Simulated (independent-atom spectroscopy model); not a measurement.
Simulated survey. Each area is atoms × Dirac-Hartree-Slater cross section × dipole angular factor (unpolarised light) × TPP-2M mean free path, with flat transmission and tabulated elemental binding energies, so there are no chemical shifts. The TPP-2M gap parameter is set to 0, which shortens the paths if the solid is an insulator. Listed are full shells bound by more than 14 eV, with kinetic energy above 150 eV and area above 1 % of the strongest (a doublet is listed only if both partners pass the cuts on binding and kinetic energy, and then whole if its stronger partner passes 1 %); Auger lines and the 2s levels of N, O and F are left out, and shallow levels are bands in real solids. Conditions: photon energy 1486.7 eV, 54.7° between source and analyser; density 7.73 g/cm³.

Q: Every element of the compound shows at least one peak. Which elements are present, and in what ratio?

| binding energy (eV) | relative intensity |
| --- | --- |
| 14.8 | 2.7 |
| 17.0 | 1.4 |
| 30.3 | 1.4 |
| 48.0 | 9.9 |
| 60.8 | 76.7 |
| 63.0 | 4.3 |
| 63.8 | 60.2 |
| 89.9 | 22.6 |
| 92.6 | 15.7 |
| 95.2 | 4.3 |
| 178.6 | 16.9 |
| 192.0 | 8.2 |
| 253.5 | 6.7 |
| 296.3 | 94.6 |
| 311.9 | 64.4 |
| 495.8 | 42.9 |
| 532.0 | 64.4 |
| 577.8 | 15.3 |
| 691.1 | 12.4 |
| 780.5 | 100.0 |
| 795.7 | 68.1 |
| 1063.0 | 33.2 |
| 1137.0 | 13.5 |
| 1293.0 | 6.9 |

In this model the signal per atom, relative to the largest, is 1.00 for the peak at 780.5, 0.630 for the peak at 296.3, 0.143 for the peak at 532.0.

A: Ba₂Ir₃O₉. Assignments: 14.8 Ba 5p3/2, 17.0 Ba 5p1/2, 30.3 Ba 5s, 48.0 Ir 5p3/2, 60.8 Ir 4f7/2, 63.0 Ir 5p1/2, 63.8 Ir 4f5/2, 89.9 Ba 4d5/2, 92.6 Ba 4d3/2, 95.2 Ir 5s, 178.6 Ba 4p3/2, 192.0 Ba 4p1/2, 253.5 Ba 4s, 296.3 Ir 4d5/2, 311.9 Ir 4d3/2, 495.8 Ir 4p3/2, 532.0 O 1s, 577.8 Ir 4p1/2, 691.1 Ir 4s, 780.5 Ba 3d5/2, 795.7 Ba 3d3/2, 1063.0 Ba 3p3/2, 1137.0 Ba 3p1/2, 1293.0 Ba 3s. Intensity over signal per atom gives Ba 100.0/1.00 ≈ 100, Ir 94.6/0.630 ≈ 150, O 64.4/0.143 ≈ 450, in the ratio 2 : 3 : 9.
